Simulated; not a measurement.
Cl (molecular I2 type), relaxed with r²SCAN+D4 (plane waves, PAW): a = 6.370 Å, b = 4.076 Å, c = 8.192 Å, α = β = γ = 90.00°.

gap (eV): 2.62

Task: The same phase is relaxed and computed with LDA in the same code. What are the cell and these values now?

Result: a = 6.1868 Å, b = 3.7141 Å, c = 7.7932 Å, α = β = γ = 90.00°.

- gap (eV) = 1.86

Relaxed far from the usual cell of the phase: Cl, molecular I2 type with LDA. Gas or liquid at ambient conditions: Cl, molecular I2 type. Weakly bound layers, chains or molecules computed without a dispersion correction, so cells and soft constants are ill determined: Cl, molecular I2 type with LDA. All cells were relaxed under the symmetry of their starts (and spin orders); stability against distortions was not tested throughout.

Potentials: the later of the program's two PAW sets.

The program is a plane-wave DFT code.
